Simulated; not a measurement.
A starting guess for Ru2C:

```yaml
crystal:
  lattice:
    - [3.86309, 0.00000, 0.00000]
    - [0.00000, 3.86309, 0.00000]
    - [0.00000, 0.00000, 5.89449]
  atoms:
    - { symbol: Ru, position: [0.00000, 0.00000, 0.00000] }
    - { symbol: Ru, position: [0.50000, 0.50000, 0.00000] }
    - { symbol: Ru, position: [0.50000, 0.00000, 0.27000] }
    - { symbol: Ru, position: [0.00000, 0.50000, 0.73000] }
    - { symbol: C, position: [0.50000, 0.00000, 0.70000] }
    - { symbol: C, position: [0.00000, 0.50000, 0.30000] }
```

Question: What pressure and largest force component does DFT-r²SCAN with PAW potentials find here?

Answer: -24.3 GPa and 3.62 eV/Å.

Question: Cell and atoms are relaxed under the start's symmetry. What changes?

Answer: The volume shrinks by 21.4 % and the energy changes by -1277 meV/atom; space group P4/nmm. Structure at the end of this first relaxation, on a coarse k-mesh:
```yaml
crystal:
  lattice:
    - [3.78955, 0.00000, 0.00000]
    - [0.00000, 3.78955, 0.00000]
    - [0.00000, 0.00000, 4.81335]
  atoms:
    - { symbol: Ru, position: [0.00000, 0.00000, 0.00000] }
    - { symbol: Ru, position: [0.50000, 0.50000, 0.00000] }
    - { symbol: Ru, position: [0.50000, 0.00000, 0.41814] }
    - { symbol: Ru, position: [0.00000, 0.50000, 0.58186] }
    - { symbol: C, position: [0.50000, 0.00000, 0.81868] }
    - { symbol: C, position: [0.00000, 0.50000, 0.18132] }
```

A made-up cell: these elements were put on the sites of a structure type; neither database checked (COD, Materials Project) lists it. Its standing as an ambient phase is unchecked. The r²SCAN relaxation kept the symmetry of its start; whether a distortion lowers the energy is not shown. No spin polarisation was allowed.

Potentials: the earlier of the program's two PAW sets. The files were generated under PBE; for other functionals the program regenerates the frozen cores, and for LDA and PBEsol the local potential too.
